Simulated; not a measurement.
KCl (rock salt, Fm-3m) at seven volumes, r²SCAN (plane waves, PAW), scaled uniformly. One row is withheld.

```tsv
V (Å³/atom)	P (GPa)	gap on the k-mesh (eV)
28.349	2.28	6.18
29.283	?	?
30.218	0.63	5.94
31.152	0.00	5.83
32.087	-0.53	5.72
33.022	-0.97	5.63
33.956	-1.33	5.54
```

Fit the shown pressures and predict the withheld one.

P = (3/2)B₀(x^(7/2) − x^(5/2))[1 + (3/4)(B′ − 4)(x − 1)] with x = (V₀/V)^(2/3). Least squares on the six rows gives V₀ = 31.150 Å³/atom, B₀ = 19.1 GPa, B′ = 4.97. At V = 29.283, x = 1.0421 and P = 1.38 GPa. The run itself gave 1.38 GPa.

Do the same for the gap.

A parabola in y = ln(V/V₀) gives E_g = 5.83 + (-3.5)y + (2)y² eV; at y = -0.0618 that is 6.05 eV. The run gave 6.05 eV.

Symmetry was held in the r²SCAN relaxation; phonons on a q-mesh show no instability.

Potentials: the later of the program's two PAW sets.
